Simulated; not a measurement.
Ge (P6_3/mmc) was relaxed and computed twice (plane waves, PAW), once with LDA and once with r²SCAN.

```
                                                                                   run 1                                                         run 2
--------  ------------------------------------------------------------------------------  ------------------------------------------------------------
cell      a = 3.9661 Å, b = 3.9661 Å, c = 13.0196 Å, α = 90.00°, β = 90.00°, γ = 120.00°  a = b = 4.0035 Å, c = 13.1454 Å, α = β = 90.00°, γ = 120.00°
gap (eV)                                                                            none                                                          0.27
```

Question: Which run used which functional?

Answer: Run 1 is LDA, run 2 is r²SCAN.

Not the usual ambient phase: Ge, P6_3/mmc (Ge on 4e, Ge on 4f). All cells were relaxed under the symmetry of their starts (and spin orders); stability against distortions was not tested throughout. Spin–orbit coupling is left out wherever it is not named.

Potentials: the later of the program's two PAW sets.

The program is a plane-wave DFT code.
